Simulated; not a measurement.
PaMn (CsCl-type structure)

Method: r²SCAN, scalar-relativistic; collinear spin; PAW, 500 eV, 10×10×10 k-mesh, Gaussian smearing of 0.05 eV. The datasets are the program's generated set soft_2.

```
Pa Mn
1.0
     3.45690    0.00000    0.00000
     0.00000    3.45690    0.00000
     0.00000    0.00000    3.45690
Pa Mn
1 1
Direct
  0.00000 0.00000 0.00000
  0.50000 0.50000 0.50000
```

The cell came from substitution into a structure type; no database entry of this phase was matched, which doesn't show that none exists.

Magnetic state: ferrimagnetic, site spin moments Pa -0.88; Mn 3.44 μB.

The cell above was scaled in volume, its shape and atoms being fixed by the lattice's symmetry. Energies are counted from the cell above.

| V (Å³/atom) | ΔE (meV/atom) | P (GPa) | largest moment (μB) |
| --- | --- | --- | --- |
| 19.83 | ? | ? | ? |
| 20.24 | 2.1 | 1.2 | 3.31 |
| 20.66 | 0.0 | 0.1 | 3.44 |
| 21.07 | 1.4 | -1.2 | 3.52 |
| 21.48 | 6.1 | -2.4 | 3.59 |
| 22.10 | 18.4 | -4.0 | 3.69 |

Question: Fill in the withheld row.

Answer: ΔE (meV/atom): 6.0, P (GPa): 1.9, largest moment (μB): 3.12.

Question: Can a bulk modulus be trusted from these points?

Answer: No. The energies are smooth (scatter 0.17 meV/atom), but the fit's B0′ of -4.3 is out of the usual range: the curve is too flat or too lopsided over this range, or mesh noise enters, and a third-order form can't fix it.

The moment grows with the volume: wider spacing narrows the bands, and exchange then polarises them more fully.

Spin–orbit coupling, which matters for such heavy elements, is left out. The run wasn't fully tested for a lower electronic state. Site moments are of spin, integrated over atomic spheres. The run is a metal.

Cost: 6 of the runs behind this (inputs of 2 atoms) took 32 to 39 s of wall time each (median 33 s), on 2 threads (processor not recorded). The program was a development build.
